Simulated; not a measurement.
**Question.** KMgH$_{3}$ (cubic perovskite, Pm-3m) is relaxed with PBEsol in a plane-wave PAW code. What lattice parameters of the conventional cell result?

**Answer.** a = 3.976 Å.

**Question.** Is it a metal or does it have a gap at this level?

**Answer.** A gap of 2.36 eV, indirect.

The workflow started from a Materials Project entry (that database holds measured and hypothetical structures alike); the Crystallography Open Database files this formula in space group No. 221, but the cells were not matched. Whether it is the stable phase at ambient conditions was not checked. The PBEsol relaxation kept the symmetry of its start; whether a distortion lowers the energy is not shown.

Potentials: the later of the program's two PAW sets.
